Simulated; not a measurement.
SiO$_{2}$ (rutile, P4_2/mnm) at seven volumes, plane-wave PAW LDA, shape and atoms relaxed at each. One row is withheld.

```json
[
 {"V (Å³/atom)": "6.968", "P (GPa)": "36.49", "gap on the k-mesh (eV)": "6.63"},
 {"V (Å³/atom)": "7.198", "P (GPa)": "?", "gap on the k-mesh (eV)": "?"},
 {"V (Å³/atom)": "7.428", "P (GPa)": "10.13", "gap on the k-mesh (eV)": "6.32"},
 {"V (Å³/atom)": "7.658", "P (GPa)": "-0.01", "gap on the k-mesh (eV)": "5.82"},
 {"V (Å³/atom)": "7.887", "P (GPa)": "-8.43", "gap on the k-mesh (eV)": "5.36"},
 {"V (Å³/atom)": "8.117", "P (GPa)": "-15.28", "gap on the k-mesh (eV)": "4.95"},
 {"V (Å³/atom)": "8.347", "P (GPa)": "-20.67", "gap on the k-mesh (eV)": "4.60"}
]
```

Question: Fit the shown pressures and predict the withheld one.

Answer: Third-order Birch–Murnaghan: P = (3/2)B₀(x^(7/2) − x^(5/2))[1 + (3/4)(B′ − 4)(x − 1)] with x = (V₀/V)^(2/3). Least squares on the six rows gives V₀ = 7.657 Å³/atom, B₀ = 302.5 GPa, B′ = 5.24. At V = 7.198, x = 1.0421 and P = 21.99 GPa. The run itself gave 22.21 GPa.

Question: Do the same for the gap.

Answer: A parabola in y = ln(V/V₀) gives E_g = 5.84 + (-12.2)y + (-36)y² eV; at y = -0.0618 that is 6.46 eV. The run gave 6.58 eV, so a single parabola does not describe the gap well over this range; one possible reason is that the band edges move to other bands or k-points.

This is a known high-pressure phase of the composition, computed here at the pressures in the table, without thermal motion. The LDA relaxation kept the symmetry of its start; its stability against distortions is not shown here.

Potentials: the earlier of the program's two PAW sets. The files were generated under PBE; for other functionals the program regenerates the frozen cores, and for LDA and PBEsol the local potential too.
